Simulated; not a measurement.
Phonons of a relaxed structure of Zr by density-functional perturbation theory (low response-accuracy setting, no LO–TO term) at Γ and zone-boundary points with q components 0 or ½ of the primitive reciprocal vectors. Computed with PBE (plane waves to 420 eV, PAW, scalar-relativistic). Γ-centred k-mesh 14×14×4, Fermi–Dirac smearing 0.05 eV. The values are rounded to 5 cm⁻¹; in metals and narrow-gap cells they move by 10 % and more with mesh and smearing.

```yaml
crystal:
  lattice:
    - [3.22229, 0.00000, 0.00000]
    - [-1.61115, 2.79059, 0.00000]
    - [0.00000, 0.00000, 10.41530]
  atoms:
    - { symbol: Zr, position: [0.00000, 0.00000, 0.00000] }
    - { symbol: Zr, position: [0.00000, 0.00000, 0.50000] }
    - { symbol: Zr, position: [0.33333, 0.66667, 0.25000] }
    - { symbol: Zr, position: [0.66667, 0.33333, 0.75000] }
```

Space group P6₃/mmc (No. 194), AFLOW prototype A_hP4_194_ac (A3', as in La).

```
q                               wavenumbers (cm⁻¹; i marks imaginary)
-----------  --------------------------------------------------------
Γ                    0 (×3), 35 (×2), 40 (×2), 55 (×2), 120, 125, 135
M (½, 0, 0)   50, 60, 95, 100, 105, 120, 125, 130, 140, 150, 155, 170
A (0, 0, ½)                       20 (×4), 45 (×4), 75 (×2), 120 (×2)
L (½, 0, ½)  75 (×2), 85 (×2), 115 (×2), 120 (×2), 140 (×2), 160 (×2)
```

No instability shows at these points (nothing beyond 15i cm⁻¹, the threshold used here). Other wavevectors were not sampled, so this does not prove stability.

No spin polarisation in the result.

The cell whose phonons are given is a generated cell of Zr: the first start was made by placing the elements on the sites of a structure type, and the end was not matched to a known phase here, so it may be hypothetical. A known form of Zr has the same space group but another cell.
